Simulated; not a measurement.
BN:
```
CELL_PARAMETERS angstrom
      0.00000     1.74132     1.74132
      1.74132     0.00000     1.74132
      1.74132     1.74132     0.00000
ATOMIC_POSITIONS crystal
  N  0.00000 0.00000 0.00000
  B  0.50000 0.50000 0.50000
```

Tensor components refer to the Cartesian frame of this cell.

Question: Give the high-frequency dielectric tensor and the Born effective charge tensors of the independent atoms from DFPT, the unnamed program at the PBEsol level (PAW).

Answer: 
ε∞:
```
8.56  0.00  0.00
0.00  8.56  0.00
0.00  0.00  8.56
```
Z* of atom 1 (N), rows: field, columns: displacement, in e:
```
-3.84   0.00   0.00
 0.00  -3.84   0.00
 0.00   0.00  -3.84
```
Z* of atom 2 (B), rows: field, columns: displacement, in e:
```
3.84  0.00  0.00
0.00  3.84  0.00
0.00  0.00  3.84
```

Space group Fm-3m (rock salt). The start of the workflow was typed in or built on a structure type; neither database checked (COD, Materials Project) lists it. It is not the phase usual at ambient conditions (space group No. 186, 194, 216). Symmetry was held in the PBEsol relaxation. At this level the phase is dynamically unstable (imaginary phonons). Its formation energy is positive at this level.

Potentials: the later of the program's two PAW sets.
